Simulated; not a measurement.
The relaxed structure here is a generated cell of TaGe: the first start was made by a random draw of sites in a space group, and the end was not matched to a known phase here, so it may be hypothetical.

A relaxed structure of TaGe. Computed with r2SCAN (plane waves to 500 eV, PAW, scalar-relativistic).

```cif
data_Ge2Ta2
_chemical_formula_sum 'Ge2 Ta2'
_space_group_name_H-M_alt 'P 1'
_space_group_IT_number 1
_cell_length_a 4.64899
_cell_length_b 4.64899
_cell_length_c 5.20427
_cell_angle_alpha 90.000
_cell_angle_beta 90.000
_cell_angle_gamma 120.000
loop_
_space_group_symop_operation_xyz
  'x, y, z'
loop_
_atom_site_label
_atom_site_type_symbol
_atom_site_fract_x
_atom_site_fract_y
_atom_site_fract_z
_atom_site_occupancy
Ge1 Ge 0.33333 0.66667 0.50000 1
Ge2 Ge 0.66667 0.33333 0.50000 1
Ta1 Ta 0.33333 0.66667 0.00000 1
Ta2 Ta 0.66667 0.33333 0.00000 1
```

Q: Determine the symmetry and give the standard cell with its independent sites.

A: Space group P6/mmm (No. 191); a = 4.649 Å, b = 4.649 Å, c = 5.204 Å, α = 90.00°, β = 90.00°, γ = 120.00°

```json
[
 {"atom": "Ge", "site": "2d", "symmetry": "-6m2", "x": "0.3333", "y": "0.6667", "z": "0.5000"},
 {"atom": "Ta", "site": "2c", "symmetry": "-6m2", "x": "0.3333", "y": "0.6667", "z": "0.0000"}
]
```

Q: Give the shortest distances between elements (the closest pairs, up to four, under 3.6 Å).

A: Ge–Ta 2.60 Å; Ge–Ge 2.68 Å; Ta–Ta 2.68 Å.

Volume per atom: 24.35 Å³
Density: 8.65 g/cm³
Band gap: no gap (metallic)
Density of states at the Fermi level: about 0.58 states/eV/atom (0.05 eV Fermi–Dirac broadening, 12×12×9 k-mesh)

No spin polarisation in the result.

The run could not lose the symmetry of its start, so the end can be a saddle point.
